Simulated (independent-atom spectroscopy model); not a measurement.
## X-ray reflectivity of InP / GaN

Calculated: specular X-ray reflectivity by Parratt recursion with Névot-Croce roughness and Henke factors; no beam divergence or background; θ is the grazing angle of incidence, not 2θ. Photon energy 6930.3 eV; layers from the top.

| layer | density (g/cm³) | thickness (nm) | roughness of its top (nm) |
| --- | --- | --- | --- |
| InP | 4.65 | 36.1 | 0.51 |
| GaN | 6.15 | substrate | 0.56 |

(θ (°), log₁₀ R): (0.080, -0.02), (0.110, -0.03), (0.140, -0.04), (0.170, -0.05), (0.200, -0.07), (0.230, -0.09), (0.260, -0.11), (0.290, -0.15), (0.320, -0.23), (0.350, -0.54), (0.380, -0.64), (0.410, -1.26), (0.440, -1.11), (0.470, -1.57), (0.500, -1.80), (0.530, -1.61), (0.560, -1.80), (0.590, -2.26), (0.620, -2.19), (0.650, -2.06), (0.680, -2.25), (0.710, -2.66), (0.740, -2.61), (0.770, -2.43), (0.800, -2.55), (0.830, -2.93), (0.860, -3.03), (0.890, -2.79), (0.920, -2.80), (0.950, -3.10), (0.980, -3.39), (1.010, -3.17), (1.040, -3.06), (1.070, -3.22), (1.100, -3.60), (1.130, -3.59), (1.160, -3.36), (1.190, -3.37), (1.220, -3.66), (1.250, -3.95), (1.280, -3.72), (1.310, -3.59), (1.340, -3.72), (1.370, -4.08), (1.400, -4.13), (1.430, -3.88), (1.460, -3.85), (1.490, -4.09), (1.520, -4.42), (1.550, -4.25), (1.580, -4.07), (1.610, -4.15), (1.640, -4.47), (1.670, -4.64), (1.700, -4.39), (1.730, -4.30), (1.760, -4.47), (1.790, -4.82), (1.820, -4.78), (1.850, -4.55)

The reflectivity stays below one half from 0.35° on. Away from its ends the grid shows 12 minima deeper than 0.02 in log₁₀ R, and log₁₀ R is -4.5 at 1.85°.
